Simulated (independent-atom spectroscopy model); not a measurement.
# NiRuS₄: electron backscattering and penetration

Material: NiRuS₄, density 5.328 g/cm³ (from a DFT-relaxed cell). Monte Carlo simulation with 6000 electron tracks, free-atom Dirac elastic cross sections and the Joy-Luo stopping power; no straggling, secondaries or channelling.

Input settings:

```yaml
task: "sem"
elements: ["Ni", "Ru", "S"]
counts: [1, 1, 4]
density: 5.328   # g/cm^3
beam_energy: [7, 10, 15]   # keV
tilt: 45   # deg
```

Beam tilt 45° from the normal.

| beam (keV) | backscatter coefficient | mean exit energy / beam energy | depth holding 99 % of tracks (nm) | median deposition depth (nm) | radius holding 90 % of exits (nm) |
| --- | --- | --- | --- | --- | --- |
| 7 | 0.39 | 0.71 | 270 | 78 | 170 |
| 10 | 0.39 | 0.73 | 500 | 140 | 300 |
| 15 | 0.40 | 0.72 | 970 | 280 | 610 |

Run: 1.1 s of CPU time on 1 thread of Intel(R) Xeon(R) Processor @ 2.60GHz (shared host), peak memory 0.87 GiB.
